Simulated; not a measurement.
**Sensitivity of the gradients in SnO2 with Mn replacing Sn to the input**

Cell: a supercell of SnO2 (rutile type, P4_2/mnm) built from a measured structure from the Crystallography Open Database (COD), with the ions relaxed around the defect (PBE).

```
CELL_PARAMETERS angstrom
-4.73800 4.73800 3.18650
4.73800 -4.73800 3.18650
4.73800 4.73800 -3.18650
ATOMIC_POSITIONS crystal
Mn 0.00081 0.00081 0.00000
Sn 0.50081 0.50081 0.00000
Sn 0.50078 0.00078 0.50000
Sn 0.00078 0.50078 0.50000
Sn 0.50078 0.50078 0.50000
Sn 0.00078 0.00078 0.50000
Sn 0.00078 0.50078 0.00000
Sn 0.50078 0.00078 0.00000
O 0.15391 0.15391 0.30626
O 0.65270 0.65270 0.30384
O 0.64923 0.15685 0.80451
O 0.15685 0.64923 0.80451
O 0.65415 0.34741 0.50000
O 0.15415 0.84742 0.50000
O 0.14538 0.33672 0.00000
O 0.66485 0.85620 0.00000
O 0.34886 0.34886 0.69616
O 0.84765 0.84765 0.69374
O 0.84471 0.35234 0.19549
O 0.35234 0.84471 0.19549
O 0.34741 0.65415 0.50000
O 0.84742 0.15415 0.50000
O 0.85620 0.66485 0.00000
O 0.33672 0.14538 0.00000
```

Sites (sets of like atoms) are named by element and the number of their first atom in this list.

Reference run. Computed with an electronic-structure code: DFT, PBE, plane waves and PAW, scalar-relativistic, collinear spin, 420 eV cutoff, Γ-centred 4×4×4 k-points, Fermi–Dirac smearing 0.01 eV, cell charge -1. Start moments as typed (μB): 4 on each Mn, none on the rest.

**Question.** The input is changed as follows: `hamiltonian.xc`: pbe → lda. What happens to V_zz (10²¹ V/m²) and η?

**Answer.** 

| site | atom | V_zz reference | η reference | V_zz changed | η changed |
| --- | --- | --- | --- | --- | --- |
| Mn | 1 | -4.86 | 0.68 | -4.18 | 0.71 |
| Sn2 | 2 | 7.19 | 0.03 | 6.98 | 0.06 |
| Sn3 | 3 | 6.19 | 0.57 | 6.10 | 0.54 |
| Sn5 | 5 | -8.07 | 0.48 | -7.74 | 0.51 |
| Sn7 | 7 | 6.29 | 0.02 | 6.15 | 0.03 |
| O9 | 9 | -10.15 | 0.19 | -10.13 | 0.18 |
| O10 | 10 | -10.04 | 0.18 | -10.05 | 0.18 |
| O11 | 11 | -10.63 | 0.15 | -10.60 | 0.14 |
| O13 | 13 | -10.37 | 0.05 | -10.34 | 0.05 |
| O15 | 15 | -10.38 | 0.22 | -10.19 | 0.22 |

The largest change of V_zz is on Mn, from -4.86 to -4.18. In per cent, |V_zz| changes by -14 on Mn, -4 to -2 on Sn, -2 to 0 on O (all sites that start above 2). Its pressure is -5 GPa, against 7 GPa in the reference run.

On the reference run: The defect repeats with the cell of 24 atoms, so it feels its images: sites between two images don't show the values beside a lone defect, and zeros or small values of η there can come from the images' arrangement. O and Sn carry a gradient in the pure host already, so the values there aren't the defect's effect alone. The centre was started off its lattice site, so that it could distort. A uniform background compensates the cell's charge. The defect cell has no gap above 0.1 eV on its mesh, so the values can hang on the smearing and the k-mesh. Without spin–orbit coupling (the program notes it for Sn) the gradients can shift by some per cent, and by up to a factor of two, as the program warns. The cell keeps the host's lattice, where the PBE pressure is 7 GPa (in a charged cell this depends on the convention for the mean potential).

Of two timed runs behind this (inputs of 24 atoms), the shorter took 55 s of wall time and the longer 2.4 min, on 4 threads of Intel Xeon Platinum 8581C (Emerald Rapids). Launch command: `dft run input.yaml --threads 4 --pin off --max-ram 10240MiB --backend cpu --events-out ev --progress --plain --runs-dir out`. The machines were shared, and the program was a development build.
